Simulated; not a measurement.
SiCO$_{4}$:
```cif
data_C2O8Si2
_chemical_formula_sum 'Si2 C2 O8'
_space_group_name_H-M_alt 'I-4'
_space_group_IT_number 82
_space_group_name_Hall 'I -4'
_cell_length_a 4.37879
_cell_length_b 4.37879
_cell_length_c 6.54961
_cell_angle_alpha 90.000
_cell_angle_beta 90.000
_cell_angle_gamma 90.000
loop_
_atom_site_label
_atom_site_type_symbol
_atom_site_symmetry_multiplicity
_atom_site_Wyckoff_symbol
_atom_site_fract_x
_atom_site_fract_y
_atom_site_fract_z
_atom_site_occupancy
Si1 Si 2 a 0.00000 0.00000 0.00000 1
C1 C 2 c 0.00000 0.50000 0.25000 1
O1 O 8 g 0.14508 0.28192 0.13162 1
```
(The calculation used a cell of 6 atoms; values per cell refer to that cell.)

Relaxed at zero pressure with the unnamed program at the PBEsol level (PAW).

Problem. The volume is raised by 6 % and shape and atoms relax at that volume. What pressure results, and how do the axes share the change?

Solution. -3.4 GPa; a 2.5 %, b 2.5 %, c 0.8 %; the energy rises by 7 meV/atom.

Problem. The gap sampled on the k-mesh is 6.97 eV before. And after?

Solution. 6.77 eV.

Problem. Give the new structure.

Solution. 
Space group I-4 (No. 82); a = b = 4.490 Å, c = 6.602 Å, α = β = γ = 90.00°

```tsv
atom	site	symmetry	x	y	z
Si	2a	-4..	0.0000	0.0000	0.0000
C	2c	-4..	0.0000	0.5000	0.2500
O	8g	1	0.1305	0.2802	0.1318
```

The phase is kept; no other phase was compared at this pressure.

The start of the workflow was typed in or built on a structure type; neither database checked (COD, Materials Project) lists it. Whether it is the stable phase at ambient conditions was not checked. The cell was relaxed with PBEsol under the symmetry of its start; whether a distortion lowers the energy is not shown.

Potentials: the later of the program's two PAW sets.
